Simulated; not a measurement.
**CmAs, relaxed from a wurtzite start to space group P6_3/mmc (read at 0.02 Å)**

Computed with an electronic-structure code (plane waves, PAW, 420 eV cutoff): PBE+U (U_eff = 4 eV on Cm 5f), scalar-relativistic, collinear spin, Γ-centred 6×6×6 mesh, 0.05 eV Gaussian smearing; PAW files: the program's generated set soft_2.

```xyz
4
Lattice="5.0489 0.0000 0.0000 -2.5244 4.3725 0.0000 0.0000 0.0000 5.9221" Properties=species:S:1:pos:R:3 pbc="T T T"
Cm    2.5244    1.4575    0.3707
Cm    0.0000    2.9150    3.3318
As    2.5244    1.4575    3.3318
As    0.0000    2.9150    0.3707
```

The start was a prototype's sites filled with these elements. The Crystallography Open Database lists the compound in space group Fm-3m (rock salt), so this is a trial structure.

Magnetic state: ferromagnetic, site spin moments Cm 6.83; As -0.12 μB.

Question: Which orbitals carry the states at the Fermi level, and how many states are there?

Answer: Within 0.1 eV of it: As 4p 49 %, Cm 6d 48 % (shares among the projected shells). The density of states at the Fermi level is about 0.11 states/eV per cell, averaged over 0.3 eV.

Density of states (tetrahedra, averaged over 0.4 eV; states/eV per cell of 4 atoms; energy in eV from the Fermi level; projections on Löwdin-orthogonalised atomic orbitals, summed over sites):

| E | total | Cm 5f up | Cm 5f down | As 4p | Cm 6d up | Cm 6d down |
| --- | --- | --- | --- | --- | --- | --- |
| -5.65 | 0.0 | 0.0 | 0.0 | 0.0 | 0.0 | 0.0 |
| -5.25 | 35.0 | 34.5 | 0.0 | 0.3 | 0.1 | 0.0 |
| -4.85 | 0.0 | 0.0 | 0.0 | 0.0 | 0.0 | 0.0 |
| -4.45 | 0.0 | 0.0 | 0.0 | 0.0 | 0.0 | 0.0 |
| -4.05 | 0.0 | 0.0 | 0.0 | 0.0 | 0.0 | 0.0 |
| -3.65 | 0.7 | 0.0 | 0.0 | 0.3 | 0.2 | 0.0 |
| -3.25 | 2.7 | 0.1 | 0.0 | 1.5 | 0.3 | 0.3 |
| -2.85 | 2.8 | 0.0 | 0.0 | 1.6 | 0.3 | 0.3 |
| -2.45 | 2.6 | 0.0 | 0.0 | 1.5 | 0.3 | 0.3 |
| -2.05 | 2.3 | 0.0 | 0.0 | 1.3 | 0.6 | 0.2 |
| -1.65 | 9.2 | 0.1 | 0.1 | 6.0 | 1.5 | 1.2 |
| -1.25 | 6.9 | 0.0 | 0.1 | 4.5 | 1.0 | 1.0 |
| -0.85 | 2.1 | 0.0 | 0.1 | 1.3 | 0.4 | 0.3 |
| -0.45 | 0.7 | 0.0 | 0.0 | 0.4 | 0.2 | 0.0 |
| -0.05 | 0.1 | 0.0 | 0.0 | 0.1 | 0.1 | 0.0 |
| 0.35 | 0.3 | 0.0 | 0.0 | 0.1 | 0.2 | 0.0 |
| 0.75 | 0.8 | 0.0 | 0.0 | 0.1 | 0.6 | 0.1 |
| 1.15 | 1.6 | 0.0 | 0.0 | 0.1 | 0.9 | 0.4 |
| 1.55 | 3.1 | 0.0 | 0.2 | 0.2 | 1.3 | 1.0 |
| 1.95 | 4.5 | 0.0 | 1.2 | 0.2 | 1.0 | 1.5 |
| 2.35 | 8.0 | 0.0 | 5.2 | 0.2 | 1.2 | 0.7 |
| 2.75 | 26.4 | 0.0 | 23.4 | 0.2 | 1.5 | 0.7 |
| 3.15 | 5.9 | 0.0 | 2.2 | 0.2 | 1.6 | 1.1 |
| 3.55 | 4.9 | 0.0 | 0.7 | 0.3 | 1.9 | 1.0 |
| 3.95 | 5.8 | 0.0 | 0.4 | 0.6 | 2.3 | 1.4 |
| 4.35 | 5.7 | 0.0 | 0.2 | 0.8 | 2.1 | 1.4 |
| 4.75 | 4.0 | 0.0 | 0.2 | 0.6 | 0.9 | 1.4 |
| 5.15 | 6.0 | 0.0 | 0.2 | 1.0 | 0.8 | 2.6 |
| 5.55 | 4.5 | 0.0 | 0.1 | 0.8 | 0.6 | 1.7 |
| 5.95 | 4.0 | 0.0 | 0.1 | 0.8 | 0.4 | 1.5 |

Formal charges Cm³⁺, As³⁻ leave Cm³⁺ with an open 5f⁷ shell. The run still finds no gap: within 0.1 eV of the Fermi level the projected states are 49 % As 4p, 48 % Cm 6d.

Hund's first rule gives Cm³⁺ with 7 f electrons 7 unpaired spins, a spin moment of 7 μB; the run has 6.83 μB on Cm (atomic spheres) and 7.06 f electrons on orthogonalised orbitals. The moment is close to the ion's, so in this run the shell is localised and nearly fully polarised.

Spin–orbit coupling, which matters for such heavy elements, is left out. The run wasn't fully tested for a lower electronic state. Site moments are of spin, integrated over atomic spheres.

The run behind this (4 atoms in its input, 2 SCF iterations) needed 1.9 min on 2 threads (processor not recorded). The program was a development build.
